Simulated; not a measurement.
Input file for the unnamed code:

Unnamed-code input:
```yaml
crystal:
  lattice:
    - [0.0, 2.452898846, 2.452898846]
    - [2.452898846, 0.0, 2.452898846]
    - [2.452898846, 2.452898846, 0.0]
  atoms:
    - { symbol: Y, position: [0.0, 0.0, 0.0] }
    - { symbol: N, position: [0.5, 0.5, 0.5] }
kpoints:
  mp_grid: { grid: [10, 10, 10] }
basis: { xc_grid: 2 }
hamiltonian:
  xc: pbe
  pseudopotentials: { kind: paw }
scf:
  occupations: { method: gaussian, width: 0.01 }
relax:
  f_tol: 0.01
  max_steps: 60
  cell: { stress_tol: 0.015 }
output: { eigenvalues: true }
```

Output (shortened):

```
Relaxation: its limit of steps is 60 (relax.max_steps)
Pseudopotentials: kind: paw
Pseudopotential: Y, paw, valence charge 11
Pseudopotential: N, paw, valence charge 5
Functional definition: PBE
Crystal: 2 atoms, lattice volume = 29.517 Å³
Basis set: ecut = 420 eV, 561 PW (Γ), exchange–correlation on 48×48×48 points (8 copies of the dense FFT grid, shifted against one another)
Bands: 12, of which v1, the nominal top of the filled ones, is band 8 counted from 1 (7 counted from 0)
Symmetry: 48 space group operations
Space group: Fm-3m (ITA 225), of the structure as read, at distance tolerance 3.1e-5 Å
k-points: 47 of 1000
Initial wavefunctions: pseudopotential atomic-orbital guess
Eigensolver: davidson
Functional: x = pbe(κ = 0.804, μ = 0.2195149727645171), c = pbe(β = 0.06672455060314922)
all-band conjugate gradients solve this SCF's bands
SCF 1 converged in 6 iterations: F = -4236.080473 eV  dr2 = 1.96e-11
relax step   1: F+E_penalty+E_count = -4236.08047288 eV  Δ(F+E_penalty+E_count) = +0.000e0 eV  max|allowed force component| = 0.0 eV/Å  Δτ_max = 0.0000 Å  P = +0.020 GPa  Ω = 29.517 Å³  (6 SCF iters, dr2 threshold 1.00e-7 eV, accepted)
density extrapolation: transplant  |δρ|_rms = 3.642e-2 e/Å³  SAD shift = 1.774e-4 e/Å³
Crystal: 2 atoms, lattice volume = 29.524 Å³
Initial density: handed on by an earlier stage of this run
Initial wavefunctions: those handed on with the density
SCF 2 converged in 7 iterations: F = -4236.080459 eV  dr2 = 2.42e-16
relax step   2: F+E_penalty+E_count = -4236.08045918 eV  Δ(F+E_penalty+E_count) = +1.370e-5 eV  max|allowed force component| = 0.0 eV/Å  Δτ_max = 0.0000 Å  P = -0.023 GPa  Ω = 29.524 Å³  energy of the carried Pulay correction = -1.364e-5 eV  (7 SCF iters, dr2 …
density extrapolation: transplant  |δρ|_rms = 3.641e-2 e/Å³  SAD shift = 9.414e-5 e/Å³
Crystal: 2 atoms, lattice volume = 29.520 Å³
SCF 3 converged in 8 iterations: F = -4236.080467 eV  dr2 = 1.06e-19
relax step   3: F+E_penalty+E_count = -4236.08046671 eV  Δ(F+E_penalty+E_count) = +6.173e-6 eV  max|allowed force component| = 0.0 eV/Å  Δτ_max = 0.0000 Å  P =  0.000 GPa  Ω = 29.520 Å³  energy of the carried Pulay correction = -6.398e-6 eV  (8 SCF iters, accepted)
Crystal: 2 atoms, lattice volume = 29.520 Å³
Initial wavefunctions: pseudopotential atomic-orbital guess (no wavefunctions were taken with the density)
SCF 4 converged in 11 iterations: F = -4236.080467 eV  dr2 = 6.06e-17
relax step   4: F+E_penalty+E_count = -4236.08046671 eV  Δ(F+E_penalty+E_count) = -1.819e-12 eV  max|allowed force component| = 0.0 eV/Å  Δτ_max = 0.0000 Å  P = +0.000 GPa  Ω = 29.520 Å³  stress off target by 3.16e-4 GPa  SCF on the basis re-selected at this …
SCF converged after 11 iterations
Stability not checked: this state was not tested for a lower state beside it, because too few of the mixer's solves of this state at the end of the SCF gave a …
Free energy (F): -4236.080467 eV
Harris-Foulkes:  -4236.080467 eV  (|F-HF|=9.09e-13)
Internal energy: -4236.080467 eV  (E = F + TS)
E sigma→0 (E₀):  -4236.080467 eV
Fermi energy:    11.930434 eV
--- Per-component energies (eV) ---
  E_band       = -52.527446
  E_kinetic    = 436.832792
  E_local      = -609.311449  (includes V_loc(G=0)·N_el)
  E_nonlocal   = 94.703270
  E_hartree    = 187.604364
  E_xc         = -235.541125
  E_vxc        = -278.261538  (∫ρ·V_xc dr)
  E_paw        = -2952.085190  (= ΣΔE_a)
  E_vpaw       = -71.699344  (= ΣTr[D̂ρ^β])
  E_aug_tail   = 0.000096  (compensation charges beyond the density's cutoff)
  E_ewald      = -1158.283224
  E_smearing   =  0.000000  (= −TS)
  E_closure    = 0.000000  (closes the sum)
  Σ components = -4236.080467   (vs F -4236.080467, Δ=0.00e0)
--- Forces (eV/Å), atoms counted from 1 ---
  atom   1  Y      0.00000000     0.00000000     0.00000000
  atom   2  N      0.00000000     0.00000000     0.00000000
  max |Σ_I F_I| component: 0.0 eV/Å
--- Stress (GPa, compression-positive) ---
        0.000316       0.000000       0.000000
        0.000000       0.000316       0.000000
        0.000000       0.000000       0.000316
  P = ⅓ Tr σ = 0.0003 GPa (0.003 kbar)
  The stress holds the Pulay correction. Without it, at fixed plane waves, as pw.x and ABINIT print it: P = -0.2831 GPa
  The stress includes an estimate of the error left by incomplete SCF convergence (largest component 0.0000 GPa).
--- Band table (eV; the first three rows and the last of 47) ---
  k-point 0: bands = ["-29.0165", "-8.6786", "-8.6786", "-8.6786", "-1.0377", "11.8255", "11.8255", "11.8255", "14.9544", "14.9544", "14.9544", "15.9006"]
  k-point 1: bands = ["-29.0057", "-8.7972", "-8.6865", "-8.6865", "-0.8708", "11.2045", "11.4906", "11.4906", "15.0287", "15.1967", "15.1967", "16.4793"]
  k-point 2: bands = ["-28.9774", "-9.0896", "-8.7070", "-8.7070", "-0.4442", "10.0119", "10.8116", "10.8116", "15.2468", "15.8403", "15.8403", "17.6874"]
  k-point 46: bands = ["-28.8654", "-9.3280", "-9.1724", "-9.0663", "-0.1947", "9.8429", "10.2446", "10.3734", "14.8368", "16.7975", "19.0127", "19.6690"]
  band table: 12 of 12 bands, residual norms ≤ 1.0e-3 eV
--- Relaxed structure (3 steps of the walk, 2 accepted, 1 SCFs on fresh bases) ---
  F+E_penalty+E_count = -4236.08046671 eV   max|allowed force component| = 0.0 eV/Å   (the final SCF, on the basis selected at the relaxed cell)
to start a new deck from the relaxed geometry:
  cell:  # Å, volume = 29.5204 Å³
    - [0.0, 2.4529991597396323, 2.4529991597396323]
    - [2.4529991597396323, 0.0, 2.4529991597396323]
    - [2.4529991597396323, 2.4529991597396323, 0.0]
  atoms:
    - { symbol: Y, position: [2.5244666287154337e-47, -2.589554166104045e-47, -2.7662203390159905e-47] }
    - { symbol: N, position: [0.5, 0.5, 0.5] }
```

Cost: roughly 10 core-seconds on shared cores.

The PBE relaxation kept the symmetry of its start. The run is not spin-polarised. Scalar-relativistic: spin–orbit coupling is off unless named, which matters more the heavier the elements.

Potentials: the later of the program's two PAW sets.

The unnamed code is a plane-wave DFT program.
